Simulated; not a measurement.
Data:

TiSiO:
Space group P4/nmm, origin choice 1 (No. 129); a = b = 3.222 Å, c = 6.853 Å, α = β = γ = 90.00°

```tsv
atom	site	symmetry	x	y	z
Ti	2c	4mm	0.5000	0.0000	0.3153
Si	2a	-4m2	0.0000	0.0000	0.0000
O	2c	4mm	0.0000	0.5000	0.3908
```

This is the PBE-relaxed structure.

Task: All from the unnamed program at the PBE level (PAW), unless another level is named. Estimate the electronic character.

Result: metallic (no gap).

Task: Predict the density of states at the Fermi level.

Result: 0.24 states/eV per atom (mean over ±0.08 eV).

Task: Next, the formation energy from the elements (no fitted shifts)?

Result: -1.45 eV/atom.

The start of the workflow was typed in or built on a structure type; neither database checked (COD, Materials Project) lists it. Its standing as an ambient phase is unchecked. The PBE relaxation kept the symmetry of its start; whether a distortion lowers the energy is not shown. The workflow began spin-polarised and lost its moments. The compound may be a true metal, but semilocal functionals without U, or a wrong spin order, can also close a gap. The references are the lowest solids computed at this level, not always the standard phases (solids in place of the gases).

Potentials: the earlier of the program's two PAW sets.
